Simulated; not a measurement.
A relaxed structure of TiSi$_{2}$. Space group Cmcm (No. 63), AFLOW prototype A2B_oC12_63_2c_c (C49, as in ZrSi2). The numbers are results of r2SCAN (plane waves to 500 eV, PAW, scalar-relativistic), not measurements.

```cif
data_Si8Ti4
_chemical_formula_sum 'Si8 Ti4'
_space_group_name_H-M_alt 'Cmcm'
_space_group_IT_number 63
_space_group_name_Hall '-C 2c 2'
_cell_length_a 3.52713
_cell_length_b 13.52340
_cell_length_c 3.56562
_cell_angle_alpha 90.000
_cell_angle_beta 90.000
_cell_angle_gamma 90.000
loop_
_atom_site_label
_atom_site_type_symbol
_atom_site_symmetry_multiplicity
_atom_site_Wyckoff_symbol
_atom_site_fract_x
_atom_site_fract_y
_atom_site_fract_z
_atom_site_occupancy
Si1 Si 4 c 0.00000 0.05829 0.75000 1
Si2 Si 4 c 0.00000 0.25028 0.25000 1
Ti1 Ti 4 c 0.00000 0.60322 0.25000 1
```
(The calculation used a cell of 6 atoms; values per cell refer to that cell.)

```yaml
volume_per_atom: 14.17 Å³
density: 4.06 g/cm³
band_gap: zero (metallic)
Density of states at the Fermi level: about 0.25 states/eV/atom (0.05 eV Fermi–Dirac broadening, 14×14×13 k-mesh)
shortest_distances: Si–Si 2.38 Å; Si–Ti 2.58 Å; Ti–Ti 3.31 Å
k-mesh: 14×14×13
```

Band energies at high-symmetry points (eV from the Fermi level; labels of this space group; no spin-orbit coupling), from −5 eV up to 1.6 eV:

| point | energies |
|---|---|
| Γ | -3.50 -3.34 -3.14 -2.82 -2.68 -2.27 -2.22 -2.19 0.48 0.85 0.91 0.96 1.40 1.55 |
| Y | -3.30 -3.22 -3.17 -2.83 -2.63 -2.15 -1.22 0.40 0.69 0.79 0.95 1.38 |
| C0 | -4.06 -3.54 -3.50 -1.88 -1.20 -0.78 -0.76 -0.25 1.29 1.45 |
| Σ0 | -4.06 -3.54 -3.50 -1.88 -1.20 -0.78 -0.76 -0.25 1.29 1.45 |
| Z | -2.46 -2.46 -1.70 -1.70 -0.06 -0.06 0.87 0.87 1.52 1.52 |
| A0 | -4.22 -4.22 -3.65 -3.65 -2.55 -2.55 |
| E0 | -4.22 -4.22 -3.65 -3.65 -2.55 -2.55 |
| T | -3.83 -3.83 -3.59 -3.59 -2.20 -2.20 -0.94 -0.94 0.58 0.58 |

No spin polarisation in the result.

The run could not lose the symmetry of its start; a randomly shaken copy of 12 atoms returns to this structure.
